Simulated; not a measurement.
# How far is this Al3Ir from the hull?

The calculation used DFT PBE, scalar-relativistic, plane waves, PAW. All cells share a 420 eV cutoff and Γ-centred k meshes spaced at most about 0.3 Å⁻¹ (about 0.25 or finer for metals, 2π included). No spin polarisation.

The zero of energy is the elements' standard structures at the same level; no fitted shifts are applied.

All energies are static (0 K, no zero-point motion). These runs have no spin–orbit coupling, which can matter for Ir.

The competitors are the elements and 4 reference phases of this chemical system (from databases or known types: Al3Ir, Al9Ir2, AlIr, AlIr3), relaxed at the same level; other known phases may be missing.

The candidate was reached from: Li3N type (P6/mmm).

```
CELL_PARAMETERS angstrom
4.45963 0.00000 0.00000
-2.22982 3.86216 0.00000
0.00000 0.00000 4.76283
ATOMIC_POSITIONS crystal
Al 0.00000 0.00000 0.50000
Al 0.33333 0.66667 0.00000
Al 0.66667 0.33333 0.00000
Ir 0.00000 0.00000 0.00000
```

**Question.** Is it stable, and against what?

**Answer.** Not the lowest form: another structure of the same formula lies lower. Its formation energy is -0.429 eV/atom. The lowest competing phase at this composition is this:

| phase | space group | source | share of atoms | ΔE_f (eV/atom) |
| --- | --- | --- | --- | --- |
| Al3Ir | P6_3/mmc (No. 194) | Materials Project | 1.0000 | -0.650 |

The candidate lies 0.22 eV/atom above this phase. The candidate matches no cell in the subsets of the Crystallography Open Database and the Materials Project at hand. A phase this far over the hull is unlikely to be made. Shaken at random and relaxed again it fell by 6 meV/atom, so it probably isn't a firm minimum. It has the Li3N type.
